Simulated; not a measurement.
Relaxed-ion elastic tensor of NiO (nearly rock salt, R-3m) in GPa (Voigt order), plane-wave PAW r²SCAN; density 6.88 g/cm³, 9.02 Å³ per atom.

```
  348    146    162   26.5    0.0    0.0
  146    348    162  -26.5    0.0    0.0
  162    162    321    0.0    0.0    0.0
 26.5  -26.5    0.0    119    0.0    0.0
  0.0    0.0    0.0    0.0    119   26.5
  0.0    0.0    0.0    0.0   26.5    101
```

Problem. Is the crystal mechanically stable?

Solution. Yes: the smallest eigenvalue of C is 81.8 GPa.

Problem. Work out the Voigt, Reuss and Hill averages.

Solution. K_V = 217, K_R = 217, K_H = 217; G_V = 104, G_R = 97.5, G_H = 101 GPa.

Problem. Give Young's modulus, Poisson's ratio, Pugh's ratio and the universal anisotropy index.

Solution. E = 9KG/(3K + G) = 262 GPa; ν = 0.30; K/G = 2.16 (ductile by the Pugh limit of 1.75); A_U = 5G_V/G_R + K_V/K_R − 6 = 0.34.

Problem. Estimate the sound speeds and the Debye temperature.

Solution. v_l = √((K + 4G/3)/ρ) = 7150 m/s, v_t = √(G/ρ) = 3830 m/s, mean 4280 m/s; Θ = (h/k)(3n/4πV)^(1/3) v_m = 612 K.

The cell lies within 0.08 Å of space group Fm-3m (rock salt), so the lower symmetry may be a remainder of the relaxation or due to the spin order. Symmetry was held in the r²SCAN relaxation, as lowered by the spin order. Spin order of the final state: antiferromagnetic, chosen from 3 collinear starts compared on coarse meshes (ties went to the first, and starts can fall back to one state), not a proven ground state. Textbook magnetic order: antiferromagnetic. Other orbital occupations within this spin state were not tried. No Hubbard U is applied.

Potentials: the later of the program's two PAW sets.
